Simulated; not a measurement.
# Convergence notes, G0W0 on ScF3 (Pm-3m)

A 4-atom cell of ScF3 started from a crystallographic database, relaxed with r2SCAN; one-shot G0W0 without spin-orbit coupling. No spin polarisation and no zero-point or thermal motion.

```cif
data_structure
_symmetry_space_group_name_H-M 'Pm-3m'
_symmetry_Int_Tables_number 221
_cell_length_a 4.0297
_cell_length_b 4.0297
_cell_length_c 4.0297
_cell_angle_alpha 90.000
_cell_angle_beta 90.000
_cell_angle_gamma 90.000
_cell_volume 65.44
loop_
_atom_site_label
_atom_site_type_symbol
_atom_site_symmetry_multiplicity
_atom_site_Wyckoff_symbol
_atom_site_fract_x
_atom_site_fract_y
_atom_site_fract_z
_atom_site_occupancy
Sc1 Sc 1 a 0.00000 0.00000 0.00000 1
F1 F 3 d 0.00000 0.00000 0.50000 1
```

Gaps are read over the mesh points alone. G0W0 values are finite-basis, finite-mesh values.
```json
{"start": "r2SCAN", "potentials": "PAW", "frequency model": "contour deformation", "mesh": "4×4×4", "empty bands": "246", "screening cutoff (eV)": "140", "Kohn-Sham gap (eV)": "6.98", "G0W0 gap (eV)": "11.22", "rough cost": "2.4 core-minutes"}
{"start": "r2SCAN", "potentials": "PAW", "frequency model": "contour deformation", "mesh": "4×4×4", "empty bands": "452", "screening cutoff (eV)": "210", "Kohn-Sham gap (eV)": "6.98", "G0W0 gap (eV)": "11.26", "rough cost": "10 core-minutes"}
{"start": "HSE06", "potentials": "PAW", "frequency model": "contour deformation", "mesh": "4×4×4", "empty bands": "246", "screening cutoff (eV)": "140", "Kohn-Sham gap (eV)": "8.80", "G0W0 gap (eV)": "12.08", "rough cost": "4 core-minutes"}
{"start": "r2SCAN", "potentials": "PAW", "frequency model": "Godby-Needs pole", "mesh": "4×4×4", "empty bands": "246", "screening cutoff (eV)": "140", "Kohn-Sham gap (eV)": "6.98", "G0W0 gap (eV)": "11.36", "rough cost": "3 core-minutes"}
{"start": "r2SCAN", "potentials": "norm-conserving", "frequency model": "contour deformation", "mesh": "4×4×4", "empty bands": "246", "screening cutoff (eV)": "140", "Kohn-Sham gap (eV)": "7.00", "G0W0 gap (eV)": "11.26", "rough cost": "5 core-minutes"}
```

G0W0 moves the gap on the mesh from 6.98 eV (r2SCAN) to 11.26 eV (R to Γ). Renormalisation factors Z lie between 0.78 and 0.81.

Starting from HSE06 (8.80 eV against r2SCAN's 6.98 eV) gives 12.08 eV, +0.86 eV from G0W0@r2SCAN at the same screening cutoff. The Godby-Needs plasmon pole differs from contour deformation by +0.14 eV. Norm-conserving potentials (wave cutoff 1290 eV against 500 eV) shift the quasiparticle gap by +0.04 eV and the r2SCAN gap by +0.02 eV. r2SCAN runs take a wave cutoff of 500 eV.

Hardware for the timed runs behind this: 2 threads of AMD EPYC 7B13 (Zen 3). The hosts were shared, and the program was a development build.
